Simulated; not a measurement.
Input:

Input:
```yaml
crystal:
  lattice:
    - [4.1439128562, 0.0, 0.0]
    - [0.0, 4.1439128562, 0.0]
    - [0.0, 0.0, 4.1439128562]
  atoms:
    - { symbol: Sc, position: [0.0, 0.0, 0.0] }
    - { symbol: Pd, position: [0.0, 0.5, 0.5] }
    - { symbol: Pd, position: [0.5, 0.0, 0.5] }
    - { symbol: Pd, position: [0.5, 0.5, 0.0] }
    - { symbol: N, position: [0.5, 0.5, 0.5] }
kpoints:
  mp_grid: { grid: [7, 7, 7] }
  band_path:
    path:
      - [[0.0, 0.0, 0.0], [0.0, 0.5, 0.0], [0.5, 0.5, 0.0], [0.0, 0.0, 0.0], [0.5, 0.5, 0.5], [0.0, 0.5, 0.0]]  # Γ-X-M-Γ-R-X
      - [[0.5, 0.5, 0.5], [0.5, 0.5, 0.0]]  # R-M
    npoints: 12
basis: { xc_grid: 2 }
hamiltonian:
  xc: pbesol
  pseudopotentials: { paw: { folder: ./paw }, kind: paw_fr }
magnetization: { noncollinear: true, spin_orbit: true }
scf:
  n_extra_bands: 12
  convergence: { dr2_threshold: 0.0000000001 }
  occupations: { method: gaussian, width: 0.05 }
output: { eigenvalues: true }
```

Output (shortened):

```
Pseudopotential: Sc, paw, valence charge 11
Pseudopotential: Pd, paw, valence charge 18
Pseudopotential: N, paw, valence charge 5
Functional definition: PBEsol
non-collinear run that drives no moment, with spin-orbit …
Crystal: 5 atoms, lattice volume = 71.159 Å³
Basis set: ecut = 420 eV, 1357 PW (Γ), exchange–correlation on 60×60×60 points (8 copies of the dense FFT grid, shifted against one another)
Bands: 82, of which v1, the nominal top of the filled ones, is band 70 counted from 1 (69 counted from 0)
Symmetry: 48 space group operations + 48 with time reversal
k-points: 20 of 343
Projection manifold: j_resolved (fully-relativistic pseudo-atomic orbitals)
SCF iter   1: F=—  HF=-23245.196298 eV  |F-HF|=—  |Δ(HF+E_count)|=         —  Δρ=5.67e-1  dr2=4.55e2  dr2_m=0.00e0 (ungated)  ethr=3.10e-3  |M|=0.00e0 ∫|m|=0.00e0 μB  |m|>n=0.0e0 m-floor=0.0e0 τ_xc=0.0e0  β_m=0.30  ⟨swp⟩=7.1  Hψ=4103  notcnv=0
preconditioner: auto → Kerker (q_TF=auto, 2.721 Å⁻¹)
spin=Noncollinear: Kerker preconditioning applied to the charge; magnetization (m_x, m_y, m_z) channels mix plain (no charge-response kernel on spin).
SCF iter   2: F=—  HF=-23220.282278 eV  |F-HF|=—  |Δ(HF+E_count)|=    2.49e1  Δρ=1.31e-1  dr2=1.06e1  dr2_m=0.00e0 (ungated)  ethr=3.10e-3  |M|=0.00e0 ∫|m|=0.00e0 μB  |m|>n=0.0e0 m-floor=0.0e0 τ_xc=0.0e0  β_m=0.28  ⟨swp⟩=4.0  Hψ=2152  notcnv=0  defer=94
preconditioner: auto → Resta (q_TF=auto, 2.721 Å⁻¹)
spin=Noncollinear: Resta preconditioning applied to the charge; magnetization (m_x, m_y, m_z) channels mix plain (no charge-response kernel on spin).
SCF iter   3: F=—  HF=-23218.989323 eV  |F-HF|=—  |Δ(HF+E_count)|=    1.29e0  Δρ=9.09e-2  dr2=5.42e0  dr2_m=0.00e0 (ungated)  ethr=3.10e-3  |M|=0.00e0 ∫|m|=0.00e0 μB  |m|>n=0.0e0 m-floor=0.0e0 τ_xc=0.0e0  β_m=0.64  ⟨swp⟩=2.2  Hψ=1474  notcnv=0  defer=112
SCF iter   4: F=—  HF=-23217.549348 eV  |F-HF|=—  |Δ(HF+E_count)|=    1.44e0  Δρ=2.29e-2  dr2=5.58e-1  dr2_m=0.00e0 (ungated)  ethr=3.10e-3  |M|=0.00e0 ∫|m|=0.00e0 μB  |m|>n=0.0e0 m-floor=0.0e0 τ_xc=0.0e0  β_m=0.63  ⟨swp⟩=3.5  Hψ=2060  notcnv=0  defer=102
SCF iter   5: F=—  HF=-23217.496581 eV  |F-HF|=—  |Δ(HF+E_count)|=   5.28e-2  Δρ=1.30e-2  dr2=1.86e-1  dr2_m=0.00e0 (ungated)  ethr=7.97e-4  |M|=0.00e0 ∫|m|=0.00e0 μB  |m|>n=0.0e0 m-floor=0.0e0 τ_xc=0.0e0  β_m=0.68  ⟨swp⟩=2.5  Hψ=1202  notcnv=0  defer=96
SCF iter   6: F=—  HF=-23217.476622 eV  |F-HF|=—  |Δ(HF+E_count)|=   2.00e-2  Δρ=4.77e-3  dr2=3.37e-2  dr2_m=0.00e0 (ungated)  ethr=2.66e-4  |M|=0.00e0 ∫|m|=0.00e0 μB  |m|>n=0.0e0 m-floor=0.0e0 τ_xc=0.0e0  β_m=0.72  ⟨swp⟩=2.1  Hψ=1072  notcnv=0  defer=108
SCF iter   7: F=—  HF=-23217.473365 eV  |F-HF|=—  |Δ(HF+E_count)|=   3.26e-3  Δρ=2.39e-3  dr2=8.10e-3  dr2_m=0.00e0 (ungated)  ethr=4.81e-5  |M|=0.00e0 ∫|m|=0.00e0 μB  |m|>n=0.0e0 m-floor=0.0e0 τ_xc=0.0e0  β_m=0.86  ⟨swp⟩=2.0  Hψ=935  notcnv=0  defer=108
SCF iter   8: F=—  HF=-23217.472035 eV  |F-HF|=—  |Δ(HF+E_count)|=   1.33e-3  Δρ=5.88e-4  dr2=5.61e-4  dr2_m=0.00e0 (ungated)  ethr=1.16e-5  |M|=0.00e0 ∫|m|=0.00e0 μB  |m|>n=0.0e0 m-floor=0.0e0 τ_xc=0.0e0  β_m=0.93  ⟨swp⟩=2.0  Hψ=1018  notcnv=0  defer=108
SCF iter  14: F=-23217.471937 eV  HF=-23217.471937 eV  |F-HF|=3.64e-12  |Δ(HF+E_count)|=  3.27e-11  Δρ=2.73e-8  dr2=5.01e-13  dr2_m=0.00e0 (ungated)  ethr=1.00e-12  |M|=0.00e0 ∫|m|=0.00e0 μB  |m|>n=0.0e0 m-floor=0.0e0 τ_xc=0.0e0  ⟨swp⟩=2.0  Hψ=1587  notcnv=0
SCF 1 converged in 14 iterations: F = -23217.471937 eV  dr2 = 5.01e-13
NSCF: frozen V_eff on 74 k-points
SCF converged after 14 iterations
Magnetization: |M| = 0.0000 μB,  M = (+0.0000, +0.0000, +0.0000) μB
Absolute magnetization: 0.0000 μB (∫|m|)
  site 0: m = (+0.0000, +0.0000, +0.0000) μB, |m| = 0.0000 μB  (R = 1.21 Å)
  site 1: m = (+0.0000, +0.0000, +0.0000) μB, |m| = 0.0000 μB  (R = 0.85 Å)
  site 2: m = (+0.0000, +0.0000, +0.0000) μB, |m| = 0.0000 μB  (R = 0.85 Å)
  site 3: m = (+0.0000, +0.0000, +0.0000) μB, |m| = 0.0000 μB  (R = 0.85 Å)
  site 4: m = (+0.0000, +0.0000, +0.0000) μB, |m| = 0.0000 μB  (R = 0.85 Å)
Free energy (F): -23217.471937 eV
Harris-Foulkes:  -23217.471937 eV  (|F-HF|=3.64e-12)
Internal energy: -23217.468703 eV  (E = F + TS)
E sigma→0 (E₀):  -23217.470320 eV
Entropy (-TS):   -0.003234 eV (-0.647 meV/atom)
Fermi energy:    17.234766 eV
--- Per-component energies (eV) ---
  E_band       = -658.366955
  E_kinetic    = 1679.059845
  E_local      = -7304.888618  (includes V_loc(G=0)·N_el)
  E_nonlocal   = 1294.250159
  E_hartree    = 2924.034433
  E_xc         = -557.451794
  E_vxc        = -704.913004  (∫ρ·V_xc dr)
  E_paw        = -12329.030570  (= ΣΔE_a)
  E_vpaw       = -1469.945771  (= ΣTr[D̂ρ^β])
  E_aug_tail   = 0.001583  (compensation charges beyond the density's cutoff)
  E_ewald      = -8924.514631
  E_core_change = 1.070889  (= ΣΔE_core)
  E_smearing   = -0.003234  (= −TS)
  E_closure    = 0.000000  (closes the sum)
  Σ components = -23217.471937   (vs F -23217.471937, Δ=0.00e0)
  [band-id]    e_kinetic+e_local+e_nonlocal+2·e_hartree+e_vxc+e_vpaw+e_augmentation_tail = -658.366940   (vs E_band -658.366955, Δ=1.52e-5)
--- Band table (eV; the first three rows and the last of 20) ---
  k-point 0: bands = ["-67.6780", "-67.6780", "-67.6537", "-67.6537", "-67.6537", "-67.6537", "-36.5739", "-36.5739", "-36.5739", "-36.5739", "-36.4953", "-36.4953", "-33.1936", "-33.1936", "-32.2358", "-32.2358", "-32.1259", "-32.1259", "-32.1259", …
  k-point 1: bands = ["-67.6769", "-67.6769", "-67.6547", "-67.6547", "-67.6537", "-67.6537", "-36.5739", "-36.5739", "-36.5705", "-36.5705", "-36.4988", "-36.4988", "-33.1942", "-33.1942", "-32.2303", "-32.2303", "-32.1293", "-32.1293", "-32.1241", …
  k-point 2: bands = ["-67.6740", "-67.6740", "-67.6576", "-67.6576", "-67.6536", "-67.6536", "-36.5739", "-36.5739", "-36.5614", "-36.5614", "-36.5084", "-36.5084", "-33.1954", "-33.1954", "-32.2159", "-32.2159", "-32.1392", "-32.1392", "-32.1199", …
  k-point 19: bands = ["-67.6625", "-67.6625", "-67.6613", "-67.6613", "-67.6613", "-67.6613", "-36.5603", "-36.5603", "-36.5451", "-36.5451", "-36.5424", "-36.5424", "-33.1922", "-33.1922", "-32.2270", "-32.2270", "-32.1229", "-32.1229", "-32.1198", …
```

Cost: about 110 core-seconds (a rough figure) on shared cores.

Space group Pm-3m (anti-perovskite). The start of the workflow was typed in or built on a structure type; neither database checked (COD, Materials Project) lists it. Its standing as an ambient phase is unchecked. The PBEsol relaxation kept the symmetry of its start; phonons show weakly imaginary modes. No spin polarisation was allowed.

Potentials: the earlier of the program's two PAW sets. The files were generated under PBE; for other functionals the program regenerates the frozen cores, and for LDA and PBEsol the local potential too.

The program is a plane-wave DFT code.
